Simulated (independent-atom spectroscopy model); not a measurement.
Calculated for a thin film: kinematic factor at the mean atomic weight, Rutherford cross section in the laboratory frame with L'Ecuyer screening, area = atoms × cross section. Energy loss, isotope splitting and nuclear resonances are left out, resolution is ideal, and atoms about as light as the ion give no peak. Conditions: 2 MeV ⁴He ions, scattering angle 170°.

Q: Which composition gives this spectrum?

```csv
energy (keV),relative intensity
1525,8.1
1668,15.0
1741,100.0
```

In this model the signal per atom, relative to the largest, is 0.326 for the peak at 1525, 0.602 for the peak at 1668, 1.00 for the peak at 1741.

A. Sr₂In₅Ni
B. SrIn₄Ni
C. Sr₂In₃Ni
D. Sr₂In₃Ni₃

A: B. Assignments: 1525 Ni, 1668 Sr, 1741 In. Intensity over signal per atom gives Ni 8.1/0.326 ≈ 25, Sr 15.0/0.602 ≈ 25, In 100.0/1.00 ≈ 100, in the ratio 1 : 1 : 4.
